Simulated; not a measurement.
Question: LaPd₃ (Cu3Au type, space group No. 221) is relaxed with PBE in a plane-wave PAW code. What lattice parameters of the conventional cell result?

Answer: a = 4.231 Å.

Space group Pm-3m (Cu3Au type). The workflow started from an entry of the Crystallography Open Database (COD). Its standing as an ambient phase is unchecked. Symmetry was held in the PBE relaxation; whether a distortion lowers the energy is not shown. No spin polarisation was allowed. Spin–orbit coupling is left out wherever it is not named.

Potentials: the later of the program's two PAW sets.
